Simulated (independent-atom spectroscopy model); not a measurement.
Simulated for a thin foil from relativistic binary-encounter-Bethe cross sections with tabulated yields, Coster-Kronig feeding and branching; no absorption or detector response. Only a fixed set of main lines is modelled (Kα, Kβ; from Sc Lℓ, Lη, Lα, Lβ1-4,6,15, Lγ1-3; from Gd Mα and Mβ, which are rough), and Siegbahn partners within 80 eV are merged at their weighted mean. Lines under 0.5 % are left out. Conditions: 200 keV beam, spectrum up to 40 keV.

Problem. Every element of the compound shows at least one peak. Which elements are present, and in what ratio?

| energy (keV) | relative intensity |
| --- | --- |
| 2.634 | 0.52 |
| 2.905 | 2.6 |
| 2.984 | 13.9 |
| 3.112 | 0.79 |
| 3.151 | 5.3 |
| 3.223 | 1.3 |
| 3.286 | 69.2 |
| 3.335 | 3.8 |
| 3.348 | 1.3 |
| 3.487 | 27.1 |
| 3.559 | 7.0 |
| 3.606 | 1.3 |
| 3.608 | 0.51 |
| 3.714 | 7.6 |
| 3.768 | 100.0 |
| 3.922 | 3.0 |
| 4.029 | 45.1 |
| 4.101 | 18.5 |
| 4.160 | 1.3 |
| 4.173 | 0.79 |
| 4.302 | 13.3 |
| 4.572 | 6.1 |
| 4.829 | 3.9 |
| 21.990 | 1.6 |
| 22.163 | 3.1 |
| 24.002 | 7.2 |
| 24.210 | 13.5 |
| 24.932 | 0.84 |
| 27.202 | 9.5 |
| 27.263 | 3.8 |
| 27.472 | 17.6 |
| 27.862 | 0.69 |
| 30.978 | 5.0 |
| 31.704 | 1.0 |

In this model the signal per atom, relative to the largest, is 1.00 for the peak at 2.984, 0.994 for the peak at 3.286, 0.897 for the peak at 3.768.

Solution. In₅AgTe₈. Assignments: 2.634 Ag Lℓ, 2.905 In Lℓ, 2.984 Ag Lα1,2, 3.112 In Lη, 3.151 Ag Lβ1, 3.223 Ag Lβ3,4, 3.286 In Lα1,2, 3.335 Te Lℓ, 3.348 Ag Lβ2,15, 3.487 In Lβ1, 3.559 In Lβ3,4, 3.606 Te Lη, 3.608 In Lβ6, 3.714 In Lβ2,15, 3.768 Te Lα1,2, 3.922 In Lγ1, 4.029 Te Lβ1, 4.101 Te Lβ3,4, 4.160 In Lγ2,3, 4.173 Te Lβ6, 4.302 Te Lβ2,15, 4.572 Te Lγ1, 4.829 Te Lγ2,3, 21.990 Ag Kα2, 22.163 Ag Kα1, 24.002 In Kα2, 24.210 In Kα1, 24.932 Ag Kβ1,3, 27.202 Te Kα2, 27.263 In Kβ1,3, 27.472 Te Kα1, 27.862 In Kβ2, 30.978 Te Kβ1,3, 31.704 Te Kβ2. Intensity over signal per atom gives Ag 13.9/1.00 ≈ 14, In 69.2/0.994 ≈ 70, Te 100.0/0.897 ≈ 110, in the ratio 1 : 5 : 8.
